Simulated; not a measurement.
## EuZnGa: what a change of basis.ecutrho_ratio, scf.max_iter does

Level of theory: PBE, collinear spin, scalar-relativistic; plane waves to 420 eV (PAW set soft_2), k-mesh 8×8×6. These are the settings of the reference run.

Cell:

```cif
data_structure
_symmetry_space_group_name_H-M 'P 1'
_symmetry_Int_Tables_number 1
_cell_length_a 5.8089
_cell_length_b 5.8089
_cell_length_c 7.5303
_cell_angle_alpha 129.473
_cell_angle_beta 129.473
_cell_angle_gamma 46.707
_cell_volume 133.44
loop_
_atom_site_label
_atom_site_type_symbol
_atom_site_fract_x
_atom_site_fract_y
_atom_site_fract_z
_atom_site_occupancy
Eu1 Eu 0.53823 0.53823 0.29319 1
Eu2 Eu 0.46177 0.46177 0.70681 1
Ga1 Ga 0.83772 0.83772 0.88988 1
Ga2 Ga 0.16228 0.16228 0.11012 1
Zn1 Zn 0.16597 0.16597 0.72005 1
Zn2 Zn 0.83403 0.83403 0.27995 1
```

The reference run of this cell is solved again as a single point with these keys changed:

| key | reference run | changed run |
| --- | --- | --- |
| basis.ecutrho_ratio | not typed | 0 |
| scf.max_iter | not typed | 80 |

Problem. How does the changed run end?

Solution. It is refused before the calculation starts. Message: Error: invalid value for `basis.ecutrho_ratio`: must be in [1, 1024]; got 0
